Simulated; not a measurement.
MnSi:
```cif
data_Mn4Si4
_chemical_formula_sum 'Mn4 Si4'
_space_group_name_H-M_alt 'P 1'
_space_group_IT_number 1
_cell_length_a 4.55990
_cell_length_b 4.55990
_cell_length_c 4.55990
_cell_angle_alpha 90.000
_cell_angle_beta 90.000
_cell_angle_gamma 90.000
loop_
_space_group_symop_operation_xyz
  'x, y, z'
loop_
_atom_site_label
_atom_site_type_symbol
_atom_site_fract_x
_atom_site_fract_y
_atom_site_fract_z
_atom_site_occupancy
Mn1 Mn 0.36093 0.13907 0.86093 1
Mn2 Mn 0.13907 0.86093 0.36093 1
Mn3 Mn 0.86093 0.36093 0.13907 1
Mn4 Mn 0.63907 0.63907 0.63907 1
Si1 Si 0.65471 0.84529 0.15471 1
Si2 Si 0.84529 0.15471 0.65471 1
Si3 Si 0.15471 0.65471 0.84529 1
Si4 Si 0.34529 0.34529 0.34529 1
```
The run started spin-polarised and ended ferromagnetic.

Relaxed with r²SCAN.

Problem. Tabulate the valence density and the electron localisation function along the shortest Mn–Mn contact (2.80 Å), plane-wave PAW r²SCAN.

Solution. 

```
distance from Mn (Å)  density (e/Å³)   ELF
--------------------  --------------  ----
0.28                           18.84  0.73
0.42                           10.54  0.63
0.56                            4.88  0.49
0.70                            1.99  0.33
0.84                            0.81  0.21
0.98                            0.43  0.15
1.12                            0.32  0.18
1.26                            0.27  0.27
1.40                            0.27  0.32
1.54                            0.28  0.28
1.68                            0.32  0.18
1.82                            0.44  0.15
1.96                            0.82  0.21
2.10                            1.99  0.33
2.24                            4.88  0.49
2.38                           10.53  0.62
2.52                           18.84  0.73
```

The density is the valence pseudo-density with augmentation charge, so density and ELF within about 1 Å of a nucleus are not all-electron values.

Space group P2_13. The cell was relaxed with r²SCAN under the symmetry of its start. Magnetic state: ferromagnetic, chosen from 4 collinear starts compared on coarse meshes (ties went to the first, and starts can fall back to one state), not a proven ground state. Textbook magnetic order: helical. Other orbital occupations within this spin state were not tried. For itinerant 3d metals, meta-GGAs of the SCAN family and hybrids are commonly reported to give too large moments.

Potentials: the earlier of the program's two PAW sets. The files were generated under PBE; for other functionals the program regenerates the frozen cores, and for LDA and PBEsol the local potential too.
